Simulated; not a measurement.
BP (zinc blende, space group No. 216), a = b = c = 4.520 Å, α = β = γ = 90.00°; the cell used has 2 atoms.

Relaxed with PBEsol.

**Question.** Decompose the optical modes at the zone centre into irreducible representations, and say which are infrared and Raman allowed.

**Answer.** Point group -43m: Γ_opt = T2. Infrared: T2. Raman: T2.

**Question.** Assign frequencies (DFPT, PBEsol in a plane-wave PAW code; without the LO–TO term).

**Answer.** T2 811 cm⁻¹.

Space group F-43m (zinc blende). Symmetry was held in the PBEsol relaxation; phonons on a q-mesh show no instability.

Potentials: the earlier of the program's two PAW sets. The files were generated under PBE; for other functionals the program regenerates the frozen cores, and for LDA and PBEsol the local potential too.
